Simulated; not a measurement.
InAs in space group P-6m2 (No. 187; In on 1a, As on 1f) at seven volumes, plane-wave PAW PBE, shape and atoms relaxed at each. One row is withheld.

| V (Å³/atom) | P (GPa) |
|---|---|
| 22.517 | 5.86 |
| 23.259 | 3.49 |
| 24.002 | 1.58 |
| 24.744 | 0.00 |
| 25.486 | -1.01 |
| 26.229 | ? |
| 26.971 | -3.28 |

Question: Fit the shown pressures and predict the withheld one.

Answer: P = (3/2)B₀(x^(7/2) − x^(5/2))[1 + (3/4)(B′ − 4)(x − 1)] with x = (V₀/V)^(2/3). Least squares on the six rows gives V₀ = 24.785 Å³/atom, B₀ = 47.2 GPa, B′ = 5.19. At V = 26.229, x = 0.9630 and P = -2.31 GPa. The run itself gave -2.24 GPa.

The fit is rough. From 24.744 to 25.486 Å³/atom the relaxed cell changes shape abruptly: c shrinks from 3.542 to 3.490 Å while a grows from 4.016 to 4.107 Å. The pressures therefore don't follow one smooth curve, and B₀ and B′ are only effective values over this range.

A made-up cell: these elements were put on the sites of a structure type; neither database checked (COD, Materials Project) lists it. It is not the phase usual at ambient conditions (space group No. 216). Symmetry was held in the PBE relaxation; whether a distortion lowers the energy is not shown.

Potentials: the later of the program's two PAW sets.
